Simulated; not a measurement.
The relaxed structure here is a generated cell of Hf: the first start was made by placing the elements on the sites of a structure type, and the end was not matched to a known phase here, so it may be hypothetical. Known forms of Hf include space group No. 194.

A relaxed structure of Hf. These are PBEsol (plane waves to 420 eV, PAW, scalar-relativistic) values and carry that method's errors.

```xyz
1
Lattice="2.8649 0.0000 0.0000 0.0000 2.8649 0.0000 0.0000 0.0000 2.8649" Properties=species:S:1:pos:R:3 pbc="T T T"
Hf     0.0000     0.0000     0.0000
```

**Question.** Determine the symmetry and give the standard cell with its independent sites.

**Answer.** Space group Pm-3m (No. 221); a = b = c = 2.865 Å, α = β = γ = 90.00°

```json
[
 {"atom": "Hf", "site": "1a", "symmetry": "m-3m", "x": "0.0000", "y": "0.0000", "z": "0.0000"}
]
```

This is the simple cubic type.

**Question.** Give the shortest distances between elements (the closest pairs, up to four, under 3.6 Å).

**Answer.** Hf–Hf 2.86 Å.

The volume per atom is 23.51 Å³. The band gap is no gap (metallic) and the density of states at the Fermi level is about 1.8 states/eV/atom (0.05 eV Fermi–Dirac broadening, 16×16×16 k-mesh).

No spin polarisation in the result.

The run could not lose the symmetry of its start, so the end can be a saddle point.
